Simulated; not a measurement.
Pt:
```cif
data_Pt8
_chemical_formula_sum 'Pt8'
_space_group_name_H-M_alt 'Fd-3m :1'
_space_group_IT_number 227
_space_group_name_Hall 'F 4d 2 3 -1d'
_cell_length_a 5.68733
_cell_length_b 5.68733
_cell_length_c 5.68733
_cell_angle_alpha 90.000
_cell_angle_beta 90.000
_cell_angle_gamma 90.000
loop_
_atom_site_label
_atom_site_type_symbol
_atom_site_symmetry_multiplicity
_atom_site_Wyckoff_symbol
_atom_site_fract_x
_atom_site_fract_y
_atom_site_fract_z
_atom_site_occupancy
Pt1 Pt 8 b 0.50000 0.50000 0.50000 1
```
(The calculation used a cell of 2 atoms; values per cell refer to that cell.)

This is the PBEsol-relaxed structure.

Task: All from plane-wave PAW PBEsol, unless another level is named. Estimate the density of states at the Fermi level.

Result: 2.6 states/eV per atom (mean over ±0.08 eV).

Task: What about the gap with spin–orbit coupling?

Result: none (metallic).

The start of the workflow was typed in or built on a structure type; neither database checked (COD, Materials Project) lists it. It is not the phase usual at ambient conditions (space group No. 225). Symmetry was held in the PBEsol relaxation. At this level the phase is mechanically unstable. The run is not spin-polarised. Spin–orbit coupling is left out wherever it is not named.

Potentials: the earlier of the program's two PAW sets. The files were generated under PBE; for other functionals the program regenerates the frozen cores, and for LDA and PBEsol the local potential too.
